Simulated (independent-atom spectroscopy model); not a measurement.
Electron backscattering and penetration of CsMgBr₃

Material: CsMgBr₃, density 3.998 g/cm³ (from a DFT-relaxed cell). Simulated by single-scattering Monte Carlo in a thick homogeneous target (6000 tracks per energy, so values carry statistical noise): Dirac partial-wave elastic cross sections of free atoms and continuous slowing down by the Joy-Luo formula, without straggling or secondary electrons. Tracks are followed down to 3 % of the beam energy or 100 eV, whichever is larger.

Beam tilt 70° from the normal.

```
beam (keV)  backscatter coefficient  mean exit energy / beam energy  depth holding 99 % of tracks (nm)  median deposition depth (nm)  radius holding 90 % of exits (nm)
         3                     0.59                            0.78                                100                            22                                 66
        10                     0.62                            0.82                                660                           160                                400
        30                     0.64                            0.84                               4000                          1000                               2300
```

Run: 0.95 s of CPU time on 1 thread of Intel(R) Xeon(R) Processor @ 2.60GHz (shared host), peak memory 0.87 GiB.
